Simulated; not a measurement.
## Energy landscape near a Na₃In structure

Theory: DFT PBE, scalar-relativistic, plane waves, PAW.

Cutoff 420 eV; k points 10×10×10 on the computed 4-atom cell (Γ-centred); Gaussian smearing, width 0.10 eV; no spin polarisation.

Reference cell:

```
CELL_PARAMETERS angstrom
0.00000 3.89046 3.89046
3.89046 0.00000 3.89046
3.89046 3.89046 0.00000
ATOMIC_POSITIONS crystal
Na 0.25000 0.25000 0.25000
Na 0.75000 0.75000 0.75000
Na 0.50000 0.50000 0.50000
In 0.00000 0.00000 0.00000
```

Each variant moves atoms of this cell by the vectors given, if any (Å), and then applies a symmetric strain (tensor components, Cartesian axes). The reference cell isn't relaxed at this level. Energies are per atom at zero smearing, counted from the lowest variant. Pressure is positive in compression.

1. strain (xx yy zz yz xz xy, %) -3.85 -3.85 -3.85 0.00 0.00 0.00
2. strain (xx yy zz yz xz xy, %) -2.29 -2.29 -2.29 0.00 0.00 0.00
3. strain (xx yy zz yz xz xy, %) 3.50 3.50 3.50 0.00 0.00 0.00
4. strain (xx yy zz yz xz xy, %) 4.23 4.23 4.23 0.00 0.00 0.00
5. strain (xx yy zz yz xz xy, %) 3.97 3.97 3.97 0.00 0.00 0.00

```tsv
variant	ΔE (meV/atom)	P (GPa)	space group
1	20.7	2.60	Fm-3m
2	4.1	1.54	Fm-3m
3	0.0	-0.91	Fm-3m
4	4.4	-1.09	Fm-3m
5	2.7	-1.03	Fm-3m
```

Time and hardware: 5 timed runs behind this (PBE single point; inputs of 4 atoms) took 3.3 to 5.3 s of wall time each (median 4.4 s), on one thread (processor not recorded). Launch command: `dft run input.yaml --threads 1 --pin off --max-ram 1331MiB --backend cpu --events-out ev --progress --plain --runs-dir out`. The program was a development build.
